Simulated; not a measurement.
# Calculated gradients around a point defect for GaN with Be replacing Ga

Defect: Be replacing Ga, cell charge -1, 48 atoms; a supercell of GaN (wurtzite type, P6_3mc) built from a structure deposited in the COD, with the ions relaxed around the defect (PBE).

```cif
data_structure
_symmetry_space_group_name_H-M 'P 1'
_symmetry_Int_Tables_number 1
_cell_length_a 6.3600
_cell_length_b 9.5400
_cell_length_c 10.3320
_cell_angle_alpha 90.000
_cell_angle_beta 90.000
_cell_angle_gamma 120.000
_cell_volume 542.90
loop_
_atom_site_label
_atom_site_type_symbol
_atom_site_fract_x
_atom_site_fract_y
_atom_site_fract_z
_atom_site_occupancy
Be1 Be 0.16660 0.22252 0.00307 1
Ga2 Ga 0.16659 0.22205 0.50143 1
Ga3 Ga 0.16847 0.55183 0.00119 1
Ga4 Ga 0.16782 0.55501 0.50222 1
Ga5 Ga 0.16721 0.89365 0.00103 1
Ga6 Ga 0.16752 0.89026 0.50226 1
Ga7 Ga 0.66551 0.22060 0.00043 1
Ga8 Ga 0.66556 0.22080 0.50201 1
Ga9 Ga 0.65776 0.54986 0.00132 1
Ga10 Ga 0.66436 0.55455 0.50202 1
Ga11 Ga 0.67451 0.89521 0.00106 1
Ga12 Ga 0.66817 0.89065 0.50214 1
Ga13 Ga 0.33050 0.11379 0.24651 1
Ga14 Ga 0.33156 0.11298 0.75837 1
Ga15 Ga 0.32918 0.43922 0.24686 1
Ga16 Ga 0.33029 0.44055 0.75812 1
Ga17 Ga 0.33400 0.77834 0.25119 1
Ga18 Ga 0.33431 0.77848 0.75335 1
Ga19 Ga 0.84029 0.11398 0.24664 1
Ga20 Ga 0.83818 0.11327 0.75826 1
Ga21 Ga 0.83328 0.44407 0.25133 1
Ga22 Ga 0.83318 0.44406 0.75236 1
Ga23 Ga 0.83277 0.77735 0.25132 1
Ga24 Ga 0.83245 0.77719 0.75282 1
N25 N 0.16649 0.22201 0.17769 1
N26 N 0.16657 0.22197 0.68868 1
N27 N 0.16691 0.55604 0.19075 1
N28 N 0.16828 0.55525 0.69130 1
N29 N 0.16615 0.88855 0.19064 1
N30 N 0.16717 0.89002 0.69137 1
N31 N 0.66690 0.22255 0.19030 1
N32 N 0.66559 0.22083 0.69146 1
N33 N 0.66663 0.55535 0.19082 1
N34 N 0.66398 0.55442 0.69093 1
N35 N 0.66691 0.88887 0.19063 1
N36 N 0.66833 0.89063 0.69113 1
N37 N 0.33303 0.11143 0.43794 1
N38 N 0.32429 0.11861 0.94582 1
N39 N 0.33259 0.44367 0.43789 1
N40 N 0.32148 0.42926 0.94551 1
N41 N 0.33363 0.77801 0.44100 1
N42 N 0.33528 0.77900 0.94178 1
N43 N 0.83431 0.11168 0.43792 1
N44 N 0.85440 0.11941 0.94566 1
N45 N 0.83339 0.44430 0.44112 1
N46 N 0.83417 0.44506 0.94031 1
N47 N 0.83307 0.77759 0.44100 1
N48 N 0.83038 0.77519 0.94107 1
```

Sites (sets of like atoms) are named by element and the number of their first atom in this list.

The defect sits at fractional position (0.1666, 0.2225, 0.0031).

Computed with an electronic-structure code: DFT, PBE, plane waves and PAW (field gradients read without the response of the frozen cores, which leaves them typically 4 to 6 % off), scalar-relativistic, 420 eV cutoff, Γ-centred 4×3×3 k-points, Fermi–Dirac smearing 0.01 eV, cell charge -1.

V_zz is the principal component of the electric field gradient with the largest magnitude, η = (V_xx − V_yy)/V_zz and C_Q = eQV_zz/h.

Moments used: Q(9Be) = 52.88 mb; Q(14N) = 20.44 mb; Q(69Ga) = 171.0 mb.

Task: List the sites by distance from the defect with their parameters.

Result: The run is not spin-polarised.

| site | atoms alike | distance (Å) | to the next image (Å) | V_zz (10²¹ V/m²) | η | C_Q (MHz) |
| --- | --- | --- | --- | --- | --- | --- |
| Be | 1 | 0.00 | 6.36 | -0.022 | 0.67 | -0.028 |
| N25 | 1 | 1.80 | 6.61 | -1.71 | 0.03 | -0.847 |
| N40 | 1 | 1.81 | 6.61 | -1.78 | 0.15 | -0.880 |
| N44 | 1 | 1.82 | 4.98 | -1.69 | 0.12 | -0.836 |
| N38 | 1 | 1.83 | 4.97 | -1.69 | 0.07 | -0.837 |
| Ga15 | 1 | 3.09 | 7.07 | -2.66 | 0.93 | -11.0 |
| Ga8 | 1 | 6.06 | 6.06 | 0.48 | 0.87 | 2.00 |
| N41 | 1 | 6.64 | 6.64 | 0.069 | 0.57 | 0.034 |

The nearest sites are listed, then the nearest (where missing) and the farthest of each element: 8 of 48 sites, with |V_zz| up to 2.74 on the others.

In the pure host the sites of Ga and N aren't cubic and carry a gradient already, which isn't given here, so their values aren't the defect's effect alone.

The impurity has 4 N at 1.80–1.83 Å.

The defect repeats with the cell of 48 atoms, so it feels its images. Ga8 and N41 lie about as near to a second image as to the first, so V_zz and η there (zeros too) aren't those beside a lone defect. The shape of the repeated cell lowers the symmetry of the defect's site from 3m to 1, so η and the spread among like neighbours partly reflect the cell. A uniform background compensates the cell's charge. Where η is near 1 the sign of V_zz means little.

Run time: the run behind this (48 atoms in its input) took 5.1 min on 4 threads of Intel Xeon Platinum 8259CL (Skylake/Cascade Lake), with a peak memory of 4.6 GiB. Launch command: `dft run input.yaml --threads 4 --pin off --max-ram 8192MiB --backend cpu --events-out ev --progress --plain --runs-dir out`. The machine was shared with other jobs. The program was a development build.
